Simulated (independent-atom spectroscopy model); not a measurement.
**VAg₂AsO₆: ion backscattering**

Material: VAg₂AsO₆, density 5.259 g/cm³ (from a DFT-relaxed cell). Calculated for a thin film: kinematic factor at the mean atomic weight, Rutherford cross section in the laboratory frame with L'Ecuyer screening, area = atoms × cross section. Energy loss, isotope splitting and nuclear resonances are left out, resolution is ideal, and atoms about as light as the ion give no peak.

Input settings:

```yaml
task: "rbs"
elements: ["V", "Ag", "As", "O"]
counts: [1, 2, 1, 6]
density: 5.259   # g/cm^3
ion: "Li"
ion_energy: 3.0   # MeV
scattering_angle: 150   # deg
```

Conditions: 3 MeV ⁷Li ions, scattering angle 150°.

| energy (keV) | assignment | relative intensity | kinematic factor | cross section (b/sr) |
| --- | --- | --- | --- | --- |
| 515 | O | 6.1 | 0.1716 | 0.0653 |
| 1788 | V | 11.7 | 0.5960 | 0.759 |
| 2113 | As | 24.5 | 0.7043 | 1.59 |
| 2353 | Ag | 100.0 | 0.7842 | 3.24 |

Task: How do the shares of the listed intensity compare with the atomic fractions?

Result: Ag: 70.3 % of the intensity, 20.0 % of the atoms; As: 17.2 % of the intensity, 10.0 % of the atoms; V: 8.2 % of the intensity, 10.0 % of the atoms; O: 4.3 % of the intensity, 60.0 % of the atoms. The Rutherford cross section grows roughly as Z².
